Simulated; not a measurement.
LaGa2:
```yaml
crystal:
  lattice:
    - [4.33235, 0.00000, 0.00000]
    - [-2.16618, 3.75193, 0.00000]
    - [0.00000, 0.00000, 4.45956]
  atoms:
    - { symbol: La, position: [0.00000, 0.00000, 0.00000] }
    - { symbol: Ga, position: [0.33333, 0.66667, 0.50000] }
    - { symbol: Ga, position: [0.66667, 0.33333, 0.50000] }
```

Relaxed with PBE. Special points in fractions of this cell's reciprocal vectors: Γ (0.000, 0.000, 0.000); M (0.500, 0.000, 0.000); K (0.333, 0.333, 0.000); A (0.000, 0.000, 0.500); L (0.500, 0.000, 0.500); H (0.333, 0.333, 0.500).

Task: List the band energies nearest the Fermi level at these points for PBE in a plane-wave PAW code.

Result: In eV from the Fermi level; about four levels below and three above (degenerate sets whole), none deeper than 8.9 eV; points with the same levels are listed once.

```tsv
k	below	above
Γ	-0.61 -0.61 -0.23 -0.06	0.39 1.79 1.79
M	-5.83 -0.89 -0.83 -0.66	1.46 1.85 1.97
K	-5.81 -5.81 -3.33 -0.03 -0.03	1.54 1.54 1.78
A	-7.83 -3.35	0.33 0.33 0.99 0.99
L	-4.80 -1.90 -1.36 -0.23	1.49 1.99 2.04
H	-6.18 -6.18 -1.81 -0.57 -0.57	1.87 2.00 2.00
```

Space group P6/mmm. The first step of the workflow began from a Materials Project structure, measured or hypothetical; the Crystallography Open Database files this formula in space group No. 191, but the cells were not matched. Its standing as an ambient phase is unchecked. The cell was relaxed with PBE under the symmetry of its start; whether a distortion lowers the energy is not shown. Spin–orbit coupling is left out wherever it is not named.

Potentials: the earlier of the program's two PAW sets.
